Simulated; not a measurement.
Question: Each is relaxed and computed with PBEsol (plane waves, PAW). Which is the only metal?
A. SiC, Pnma (Si on 4c, C on 4c)
B. HfC, anti-NiAs type (C on the Ni site)
C. BeS, NiAs type
D. AlSiCN, P3m1 (Al on 1b, Si on 1c, C on 1b, N on 1c)

Answer: B, HfC, anti-NiAs type. HfC: metal; SiC: gap 2.49 eV (indirect); BeS: gap 1.39 eV (indirect); AlSiCN: gap 3.26 eV (indirect). Typed or built starts, not in the databases checked: SiC, Pnma (Si on 4c, C on 4c). Not the usual ambient phase: HfC, anti-NiAs type; SiC, Pnma (Si on 4c, C on 4c); BeS, NiAs type. Standing as an ambient phase not checked: AlSiCN, P3m1 (Al on 1b, Si on 1c, C on 1b, N on 1c). Unstable at this level: BeS, NiAs type. All cells were relaxed under the symmetry of their starts (and spin orders); stability against distortions was not tested throughout. Rows with no word on spin ran without spin polarisation. Scalar-relativistic: spin–orbit coupling is off unless named, which matters more the heavier the elements.

Potentials: the later of the program's two PAW sets.
